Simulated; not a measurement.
Li3In2:
```cif
data_In6Li9
_chemical_formula_sum 'Li9 In6'
_space_group_name_H-M_alt 'R-3m :H'
_space_group_IT_number 166
_space_group_name_Hall '-R 3 2"'
_cell_length_a 4.73788
_cell_length_b 4.73788
_cell_length_c 14.62261
_cell_angle_alpha 90.000
_cell_angle_beta 90.000
_cell_angle_gamma 120.000
loop_
_atom_site_label
_atom_site_type_symbol
_atom_site_symmetry_multiplicity
_atom_site_Wyckoff_symbol
_atom_site_fract_x
_atom_site_fract_y
_atom_site_fract_z
_atom_site_occupancy
Li1 Li 6 c 0.00000 0.00000 0.40384 1
Li2 Li 3 a 0.00000 0.00000 0.00000 1
In1 In 6 c 0.00000 0.00000 0.20621 1
```
(The calculation used a cell of 5 atoms; values per cell refer to that cell.)

This is the r²SCAN-relaxed structure.

Q: All from the unnamed program at the r²SCAN level (PAW), unless another level is named. Give the formation energy from the elements (no fitted shifts).

A: -0.37 eV/atom.

Q: What about the density of states at the Fermi level?

A: 0.21 states/eV per atom (mean over ±0.08 eV).

The workflow started from a Materials Project entry (that database holds measured and hypothetical structures alike); the Crystallography Open Database files this formula in space group No. 166, but the cells were not matched. Its standing as an ambient phase is unchecked. The cell was relaxed with r²SCAN under the symmetry of its start; its stability against distortions is not shown here. The references are the lowest solids computed at this level, not always the standard phases. Scalar-relativistic: spin–orbit coupling is off unless named, which matters more the heavier the elements.

Potentials: the later of the program's two PAW sets.
